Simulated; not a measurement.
BaTe:
```cif
data_BaTe
_chemical_formula_sum 'Ba1 Te1'
_space_group_name_H-M_alt 'P 1'
_space_group_IT_number 1
_cell_length_a 4.99439
_cell_length_b 4.99439
_cell_length_c 4.99439
_cell_angle_alpha 60.000
_cell_angle_beta 60.000
_cell_angle_gamma 60.000
loop_
_space_group_symop_operation_xyz
  'x, y, z'
loop_
_atom_site_label
_atom_site_type_symbol
_atom_site_fract_x
_atom_site_fract_y
_atom_site_fract_z
_atom_site_occupancy
Ba1 Ba 0.00000 0.00000 0.00000 1
Te1 Te 0.50000 0.50000 0.50000 1
```

Relaxed with r²SCAN.

### Question
Decompose the optical modes at the zone centre into irreducible representations, and say which are infrared and Raman allowed.

### Answer
Point group m-3m: Γ_opt = T1u. Infrared: T1u. Raman: none.

### Question
Assign frequencies (DFPT, r²SCAN in a plane-wave PAW code; without the LO–TO term).

### Answer
T1u 93 cm⁻¹.

Space group Fm-3m (rock salt). Symmetry was held in the r²SCAN relaxation; of distortions, only those at the zone centre were tested. Scalar-relativistic: spin–orbit coupling is off unless named, which matters more the heavier the elements.

Potentials: the later of the program's two PAW sets.
